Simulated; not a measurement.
ZrGe₂ in space group Cmcm (No. 63; Ge on 4c, Zr on 4c, Ge on 4c) under volume change, DFT-PBE with PAW potentials, shape and atoms relaxed at each volume.

```csv
V (Å³/atom),E − E(relaxed) (meV/atom),P (GPa)
16.812,59.4,12.40
17.366,25.0,7.61
17.920,5.9,3.51
18.475,0.0,0.00
19.029,5.3,-2.99
19.583,20.1,-5.53
20.137,43.1,-7.70
```

Task: What does a third-order Birch–Murnaghan fit give for V₀, B₀ and B′?

Result: V₀ = 18.48 Å³/atom, B₀ = 107 GPa, B′ = 4.3.

The workflow started from an entry of the Crystallography Open Database (COD). Whether it is the stable phase at ambient conditions was not checked. Symmetry was held in the PBE relaxation; its stability against distortions is not shown here. No spin polarisation was allowed.

Potentials: the later of the program's two PAW sets.
